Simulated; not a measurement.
AlN:
```cif
data_AlN
_chemical_formula_sum 'N1 Al1'
_space_group_name_H-M_alt 'P 1'
_space_group_IT_number 1
_cell_length_a 2.86042
_cell_length_b 2.86042
_cell_length_c 2.86042
_cell_angle_alpha 60.000
_cell_angle_beta 60.000
_cell_angle_gamma 60.000
loop_
_space_group_symop_operation_xyz
  'x, y, z'
loop_
_atom_site_label
_atom_site_type_symbol
_atom_site_fract_x
_atom_site_fract_y
_atom_site_fract_z
_atom_site_occupancy
N1 N 0.00000 0.00000 0.00000 1
Al1 Al 0.50000 0.50000 0.50000 1
```

Relaxed with PBEsol. DFT-PBEsol with PAW potentials gives a gap of 4.55 eV.

Question: What gap does HSE06 give on the same cell (PAW)?

Answer: 6.02 eV, 1.48 eV more. The hybrid was solved on a coarser mesh and at special points; its gap is the smallest among all of these.

```
k  v1 PBEsol  c1 PBEsol    v1 HSE06    c1 HSE06
-  ---------  ---------  ----------  ----------
Γ       0.00       5.63  (withheld)  (withheld)
X      -2.82       4.55       -3.04        6.02
L      -1.09       6.04  (withheld)  (withheld)
W      -3.94       8.05  (withheld)  (withheld)
K      -2.31       5.76  (withheld)  (withheld)
```

Question: Top valence (v1) and lowest conduction level (c1) in eV from each method's valence maximum (which need not be a listed point): supply the withheld HSE06 values.

Answer: 
- W, v1 HSE06: -4.17
- W, c1 HSE06: 9.73
- L, v1 HSE06: -1.18
- L, c1 HSE06: 7.53
- K, v1 HSE06: -2.50
- K, c1 HSE06: 7.27
- Γ, v1 HSE06: 0.00
- Γ, c1 HSE06: 7.18

Cost on shared cores: the PBEsol run (SCF on a 12×12×12 mesh, then bands and DOS) around 2.5 core-seconds (rough), the HSE06 run (SCF on 9×9×9, then a few points) around 40 core-seconds (rough); the tasks are unlike.

Space group Fm-3m (rock salt). This is a known high-pressure phase of the composition, computed here at zero pressure and temperature. Symmetry was held in the PBEsol relaxation; phonons on a q-mesh show no instability.

Potentials: the later of the program's two PAW sets.
